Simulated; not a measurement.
Fe₄N:
```
CELL_PARAMETERS angstrom
      3.68776     0.00000     0.00000
      0.00000     3.68776     0.00000
      0.00000     0.00000     3.68776
ATOMIC_POSITIONS crystal
  Fe 0.00000 0.50000 0.50000
  Fe 0.50000 0.00000 0.50000
  Fe 0.50000 0.50000 0.00000
  Fe 0.00000 0.00000 0.00000
  N  0.50000 0.50000 0.50000
```
The run started spin-polarised and ended ferromagnetic, with 7.63 μB per cell.

Relaxed with PBEsol. Special points in fractions of this cell's reciprocal vectors: Γ (0.000, 0.000, 0.000); X (0.000, 0.500, 0.000); M (0.500, 0.500, 0.000); R (0.500, 0.500, 0.500).

### Question
List the band energies nearest the Fermi level at these points for DFT-PBEsol with PAW potentials.

### Answer
In eV from the Fermi level; about four levels below and three above (degenerate sets whole), none deeper than 8.9 eV; points with the same levels are listed once.

```json
[
 {"k": "Γ ↑", "below": "-0.26 -0.26 -0.26 -0.22", "above": "3.08 4.92 4.92 4.92"},
 {"k": "X ↑", "below": "-0.30 -0.28 -0.28 -0.27", "above": "3.08 4.01 7.00 7.00"},
 {"k": "M ↑", "below": "-1.50 -1.39 -0.88 -0.32", "above": "0.45 0.45 0.52"},
 {"k": "R ↑", "below": "-0.38 -0.38 -0.38 -0.36 -0.36", "above": "2.42 2.42 2.42"},
 {"k": "Γ ↓", "below": "-0.67 -0.67 -0.67 -0.04 -0.04", "above": "1.49 1.49 1.49"},
 {"k": "X ↓", "below": "-2.02 -2.02 -1.54 -0.34 -0.11", "above": "0.15 0.15 0.21 0.21"},
 {"k": "M ↓", "below": "-1.57 -0.91 -0.83 -0.83", "above": "0.24 0.28 0.70"},
 {"k": "R ↓", "below": "-0.54 -0.54 -0.54 -0.35 -0.35", "above": "1.33 1.33 1.33"}
]
```

Space group Pm-3m. The workflow started from a Materials Project entry. This is the antiperovskite structure of γ′-Fe₄N. The cell was relaxed with PBEsol under the symmetry of its start; its stability against distortions is not shown here. Spin order of the final state: ferromagnetic, chosen from 5 collinear starts compared on coarse meshes (ties went to the first, and starts can fall back to one state), not a proven ground state. No Hubbard U is applied.

Potentials: the later of the program's two PAW sets.
